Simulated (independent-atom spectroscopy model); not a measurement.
**Angle-resolved photoemission from 22 nm Sc on SiC**

Calculated: angle-resolved photoelectron peak ratio of a uniform film on a substrate, with effective attenuation lengths from TPP-2M inelastic mean free paths (nominal band gaps) corrected for elastic scattering by the single-scattering albedo, Dirac-Hartree-Slater cross sections, magic-angle geometry in the dipole approximation. Angles are from the surface normal. Film Sc (2.9 g/cm³) on SiC (3.21 g/cm³), photon energy 9251.7 eV, peaks Sc 1s (film) and Si 1s (substrate).

Attenuation lengths: 8.73 nm for the film peak in the film, 12.9 nm for the substrate peak in the film and 11.2 nm in the substrate.

The ratio is R = R∞·[1 − exp(−d/(L_f cos θ))]/exp(−d/(L_s cos θ)), with L_f and L_s the first two lengths and R∞ = 2.885 the ratio of the bulk signals, which holds the third.

```tsv
emission angle (°)	film/substrate ratio
0	14.6
10	15.0
20	16.5
30	19.6
40	25.7
45	31.3
50	40.2
55	55.7
```
